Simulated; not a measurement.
Data sheet: LiNbO₃ (DFT)

LiNbO₃:
```xyz
10
Lattice="2.5947 1.4981 4.6718 -2.5947 1.4981 4.6718 0.0000 -2.9961 4.6718" Properties=species:S:1:pos:R:3 pbc="T T T"
Li     0.0000     0.0000     9.9066
Li     0.0000     0.0000     2.8990
Nb     0.0000     0.0000    13.8481
Nb     0.0000     0.0000     6.8405
O     -0.6424     1.4585     8.2964
O     -0.9419    -1.2855     8.2964
O      1.5843    -0.1730     8.2964
O     -1.6528     0.2125     5.9605
O      1.0105     1.3251     5.9605
O      0.6424    -1.5376     5.9605
```

Space group R3c (No. 161); conventional cell a = 5.189 Å, b = 5.189 Å, c = 14.015 Å, α = 90.00°, β = 90.00°, γ = 120.00°.

Method: DFT-PBE with PAW potentials. Structure relaxed to zero pressure with the same functional. Other levels are named where they apply.

### Cell and energy

```json
{
 "volume_per_atom": "10.90 Å³",
 "density": "4.51 g/cm³",
 "Formation energy from the elements (no fitted shifts)": "-2.56 eV/atom"
}
```

### Electronic structure

```json
{
 "band_gap": "3.53 eV (indirect)",
 "valence_band_maximum": "on the Γ–T line, 25 % of the way from Γ",
 "conduction_band_minimum": "on the S2–F line, 11 % of the way from S2 (k = 0.000, 0.380, -0.385 in fractions of the reciprocal vectors) (6 equivalent valleys)",
 "smallest_direct_gap_on_the_standard_path": "3.59 eV",
 "electron_effective_mass": "0.64, 1.0, 8.6 mₑ (principal values)",
 "Gap with spin–orbit coupling": "3.49 eV"
}
```

### Mechanics

```json
{
 "Bulk modulus (Birch–Murnaghan fit)": "97.9 GPa",
 "Pressure derivative B′": "6.4"
}
```

Symmetry was held in the PBE relaxation. No spin polarisation was allowed. The references are the lowest solids computed at this level, not always the standard phases (solids in place of the gases). Spin–orbit coupling is left out wherever it is not named.

Potentials: the later of the program's two PAW sets.
